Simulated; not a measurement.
Problem. Rb2TiCl6 in space group Fm-3m (No. 225; Rb on 8c, Ti on 4a, Cl on 24e) is relaxed with r²SCAN in a plane-wave PAW code. What lattice parameters of the conventional cell result?

Solution. a = 10.007 Å.

Problem. Give the free coordinates with the occupied sites.

Solution. In one choice of origin and axes:

```tsv
atom	site	symmetry	x	y	z
Rb	8c	-43m	0.2500	0.2500	0.2500
Ti	4a	m-3m	0.0000	0.0000	0.0000
Cl	24e	4m.m	0.0000	0.0000	0.2349
```

Problem. Is it a metal or does it have a gap at this level?

Solution. A gap of 2.45 eV.

The first step of the workflow began from a Materials Project structure, measured or hypothetical; the Crystallography Open Database files this formula in space group No. 225, but the cells were not matched. Its standing as an ambient phase is unchecked. The r²SCAN relaxation kept the symmetry of its start; its stability against distortions is not shown here. No spin polarisation was allowed. Scalar-relativistic: spin–orbit coupling is off unless named, which matters more the heavier the elements.

Potentials: the later of the program's two PAW sets.
